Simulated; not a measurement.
CrClO:
```xyz
6
Lattice="3.1920 0.0000 0.0000 0.0000 3.8607 0.0000 0.0000 0.0000 8.0236" Properties=species:S:1:pos:R:3 pbc="T T T"
Cr     0.0000     0.0000     0.8407
Cr     1.5960     1.9303     7.1829
Cl     0.0000     1.9303     5.4905
Cl     1.5960     0.0000     2.5331
O      1.5960     0.0000     7.6116
O      0.0000     1.9303     0.4120
```
The run started spin-polarised and ended ferromagnetic.

Relaxed with r²SCAN. Special points in fractions of this cell's reciprocal vectors: Γ (0.000, 0.000, 0.000); X (0.500, 0.000, 0.000); S (0.500, 0.500, 0.000); Y (0.000, 0.500, 0.000); Z (0.000, 0.000, 0.500); U (0.500, 0.000, 0.500); R (0.500, 0.500, 0.500); T (0.000, 0.500, 0.500).

Question: List the band energies nearest the valence-band maximum at these points for r²SCAN in a plane-wave PAW code.

Answer: In eV from the valence-band maximum; about four levels below and three above (degenerate sets whole), none deeper than 8.9 eV; points with the same levels are listed once.

```tsv
k	below	above
Γ ↑	-1.48 -1.14 -0.48 -0.09	1.79 2.21 2.53 2.53
X ↑	-1.10 -1.10 -0.77 -0.77	1.81 1.81 2.39 2.39
S ↑	-1.24 -1.24 -0.66 -0.66	2.41 2.41 3.32 3.32
Y ↑	-0.87 -0.87 -0.51 -0.51	2.66 2.66 2.92 2.92
Z ↑	-1.48 -1.14 -0.58 0.00	1.73 2.27 2.47
U ↑	-1.12 -1.12 -0.76 -0.76	1.76 1.76 2.50 2.50
R ↑	-1.24 -1.24 -0.69 -0.69	2.38 2.38 3.30 3.30
T ↑	-0.87 -0.87 -0.55 -0.55	2.66 2.66 2.83 2.83
Γ ↓	-2.52 -2.45 -2.41 -1.93	2.30 2.40 2.59
X ↓	-3.25 -3.25 -2.09 -2.09	2.72 2.72 3.09 3.09
S ↓	-3.50 -3.50 -2.69 -2.69	2.89 2.89 3.27 3.27
Y ↓	-2.80 -2.80 -2.31 -2.31	2.33 2.33 3.19 3.19
Z ↓	-2.58 -2.49 -2.44 -2.00	2.30 2.42 2.58
U ↓	-3.28 -3.28 -2.09 -2.09	2.74 2.74 3.11 3.11
R ↓	-3.53 -3.53 -2.64 -2.64	2.84 2.84 3.28 3.28
T ↓	-2.31 -2.31 -2.30 -2.30	2.32 2.32 3.18 3.18
```

Space group Pmmn. The first step of the workflow began from a Materials Project structure, measured or hypothetical; the Crystallography Open Database copy checked does not list it. Its standing as an ambient phase is unchecked. Symmetry was held in the r²SCAN relaxation; whether a distortion lowers the energy is not shown. The final state is ferromagnetic, chosen from 5 collinear starts compared on coarse meshes (ties went to the first, and starts can fall back to one state), not a proven ground state. Other orbital occupations within this spin state were not tried. No Hubbard U is applied. A crystal of weakly bound layers computed without a dispersion correction: the cell and the soft elastic constants depend strongly on that.

Potentials: the later of the program's two PAW sets.
